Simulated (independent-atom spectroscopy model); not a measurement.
**CeFe₄B₄: ion backscattering**

Material: CeFe₄B₄, density 7.378 g/cm³ (from a DFT-relaxed cell). Simulated ion backscattering from a thin film (Rutherford cross sections with L'Ecuyer screening, mean atomic weights, no energy loss or resonances); ideal resolution, and atoms about as light as the ion give no peak.

Conditions: 2 MeV ⁷Li ions, scattering angle 160°.

```
energy (keV)  assignment  relative intensity  kinematic factor  cross section (b/sr)
          98           B                 1.1            0.0490                0.0273
        1225          Fe                79.3            0.6126                  2.02
        1647          Ce               100.0            0.8233                  10.2
```

Q: How do the shares of the listed intensity compare with the atomic fractions?

A: Ce: 55.5 % of the intensity, 11.1 % of the atoms; Fe: 44.0 % of the intensity, 44.4 % of the atoms; B: 0.6 % of the intensity, 44.4 % of the atoms. The Rutherford cross section grows roughly as Z².
